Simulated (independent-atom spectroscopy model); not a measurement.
Model calculation of the refractive index n = 1 − δ + i β from Henke atomic scattering factors, independent atoms; the tables cover 30 eV to 30 keV.

The intended calculation: Rb₃FeO₃, density 4.271 g/cm³, photon energy 12398.4 eV.

Question: This was typed. What does the program do?

```yaml
formula: Rb3FeO3
density: 4.271   # g/cm3
photon_energy: 12   # eV
```

Answer: It refuses the input: photon energy outside the tables. The typed 12 eV is below 30 eV. The sound input gives δ = 5.033e-06 and β = 1.233e-07.
